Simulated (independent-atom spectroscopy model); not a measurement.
## Ca₃Cr₂O₇: ion backscattering

Material: Ca₃Cr₂O₇, density 3.951 g/cm³ (from a DFT-relaxed cell). Simulated ion backscattering from a thin film (Rutherford cross sections with L'Ecuyer screening, mean atomic weights, no energy loss or resonances); ideal resolution, and atoms about as light as the ion give no peak.

Conditions: 2 MeV ⁴He ions, scattering angle 165°.

```
energy (keV)  assignment  relative intensity  kinematic factor  cross section (b/sr)
         732           O                33.7            0.3659                0.0757
        1349          Ca               100.0            0.6743                 0.525
        1477          Cr                96.7            0.7384                 0.761
```
